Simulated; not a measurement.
## Sc-45 nuclear quadrupole resonance in Sc6Al16Rh7

Cell: a computed structure from the Materials Project (it need not be an observed phase), taken as it stands.

Space group Fm-3m (No. 225); a = 12.3915 Å.

| site | Wyckoff | site symmetry | x | y | z |
| --- | --- | --- | --- | --- | --- |
| Sc | 24e | 4m.m | 0.5000 | 0.5000 | 0.7045 |
| Al7 | 32f | .3m | 0.6193 | 0.6193 | 0.8807 |
| Al15 | 32f | .3m | 0.8327 | 0.8327 | 0.6673 |
| Rh23 | 4a | m-3m | 0.0000 | 0.0000 | 0.0000 |
| Rh24 | 24d | m.mm | 0.2500 | 0.2500 | 0.0000 |

One atom of each set is listed; the run and its k-mesh use a cell of 29 atoms with edges of 8.76, 8.76, 8.76 Å.

Level of theory: DFT, r2SCAN, plane waves and PAW, scalar-relativistic, 500 eV cutoff, Γ-centred 5×5×5 k-points, Fermi–Dirac smearing 0.05 eV.

Sc-45: I = 7/2, Q = -220.0 mb (year-2017 value). Static lattice, zero field.

(1) The simulated lines lie at 1.77, 3.55, 5.32 MHz. What are |C_Q|, η and |V_zz| at Sc?

Answers

(1) For I = 7/2 and η = 0 the lines are |C_Q|/14 times 1, 2 and 3; η shifts the lowest up most. Here |C_Q| = 24.8 MHz, η = 0.00 and |V_zz| = 4.67 × 10²¹ V/m². The calculation gives V_zz positive; the lines don't show the sign. The site has 8 Al at 2.97–3.02 Å, 5 Rh at 3.15–3.66 Å, 4 Sc at 3.58 Å.

An axis of threefold or higher order runs through Sc, so V_zz lies along it and η is zero.

With no gap above 0.1 eV, as in a metal, the gradients can converge slowly in k. Without spin–orbit coupling (the program notes it for Rh) the gradients can shift by some per cent, and by up to a factor of two, as the program warns.

Hardware: 1 thread of Arm Neoverse V2 (aarch64; 8 cores open to the job, memory cap 2.5 GiB, no GPU), a shared host with a load of 0.4 a core. Wall time 2 min, CPU time 2 min, peak memory 2.1 GiB.
